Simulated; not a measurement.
# Relaxation: HfC

Run with:

```bash
dft run input.yaml --threads 2 --pin off --max-ram 2560MiB --backend cpu --events-out ev --progress --plain --runs-dir out
```

input.yaml:

```yaml
crystal:
  lattice:
    - [0.02367105, 2.47327943, 2.42211691]
    - [2.44178241, 0.02963284, 2.41615412]
    - [2.47676365, 2.50229888, -0.0053484]
  atoms:
    - { symbol: C, position: [0.870803, 0.953031, 0.034039] }
    - { symbol: Hf, position: [0.569968, 0.402859, 0.485213] }
kpoints:
  mp_grid: { grid: [6, 6, 6], shift: [0.0, 0.0, 0.0] }
magnetization:
  noncollinear: true
  spin_orbit: true
scf:
  occupations: { method: cold, width: 0.2313 }
  lower_state_search: "off"
hamiltonian:
  pseudopotentials: { kind: paw_fr }
  xc: pbesol
basis:
  ecutwfc: 420
  fft_grid_basis: typed
relax:
  max_steps: 80
  cell: { p_target: 0.0 }
output:
  forces: true
  stress: true
  eigenvalues: true
  bader: true
  populations: true
  elf: true
  write_potential: true
  volumetric_format: npy
  dos:
    e_range: [-12, 8]
    de: 0.05
    projected: { site_lists: { C: [C], Hf: [Hf] } }
    method: { smearing: { sigma: 0.1, scheme: gaussian } }
  write_density: true
checkpoint:
  read: saved_state
```

Origin of the cell: a known structure type with other elements, at an estimated volume, so it need not be a known compound.

The saved state is a converged single point of the same cell.

Steps («new basis» is an SCF on plane waves selected anew at the same cell):

```tsv
step	ΔF (meV/atom)	max force component (eV/Å)	P (GPa)	volume (Å³)	SCF iterations	step was
1	0.0	1.762	-14.56	29.31	8	accepted
2	-401.1	1.230	-5.50	25.72	10	accepted
3	-511.3	0.646	12.28	23.40	8	accepted
4	-548.2	0.003	-1.18	24.53	6	accepted
5	-548.5	0.000	-0.01	24.42	4	accepted
6	-548.5	0.000	0.00	24.42	3	accepted
7	-547.0	0.000	-0.21	24.42	7	new basis
8	-547.0	0.000	0.00	24.40	2	accepted
9	-546.9	0.000	0.00	24.40	6	new basis
```

Before:

Space group P1 (No. 1); the run's cell has a = 3.462 Å, b = 3.435 Å, c = 3.521 Å, α = 59.66°, β = 59.24°, γ = 59.79°. Shortest distances: C–Hf 2.11 Å, C–C 3.44 Å, Hf–Hf 3.44 Å.

After:

Space group Fm-3m (No. 225); the run's cell has a = 3.255 Å, b = 3.256 Å, c = 3.255 Å, α = 60.00°, β = 60.00°, γ = 60.00°. Shortest distances: C–Hf 2.30 Å, C–C 3.26 Å, Hf–Hf 3.26 Å.

```
CELL_PARAMETERS angstrom
0.00000 2.30198 2.30199
2.30199 0.00000 2.30199
2.30197 2.30197 0.00001
ATOMIC_POSITIONS crystal
C 0.97039 0.92794 0.00963
Hf 0.47039 0.42795 0.50963
```

- Free energy lowered by: 546.9 meV/atom
- Volume change: -16.77 %
- Final pressure: 0.00 GPa
- Relaxation steps listed: 9

Caveats: no moments, though an odd count or open d shells may carry them; the k mesh is coarse if the cell is a metal; wide smearing.

The run took 90 s on 2 threads of Intel(R) Xeon(R) Platinum 8488C (Sapphire Rapids), on a shared host, peak memory 0.69 GiB, from a saved density.
